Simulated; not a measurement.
Here is the system:

Li$_{2}$Se:
Space group Fm-3m (No. 225); a = 5.985 Å, b = 5.985 Å, c = 5.985 Å, α = 90.00°, β = 90.00°, γ = 90.00°

```json
[
 {"atom": "Li", "site": "8c", "symmetry": "-43m", "x": "0.2500", "y": "0.2500", "z": "0.2500"},
 {"atom": "Se", "site": "4a", "symmetry": "m-3m", "x": "0.0000", "y": "0.0000", "z": "0.0000"}
]
```
(The calculation used a cell of 3 atoms; values per cell refer to that cell.)

This is the r²SCAN-relaxed structure.

### Question
All from r²SCAN in a plane-wave PAW code, unless another level is named. Predict the Bader charges.

### Answer
Li +0.88, Se -1.76 e.

The cell was relaxed with r²SCAN under the symmetry of its start.

Potentials: the later of the program's two PAW sets.
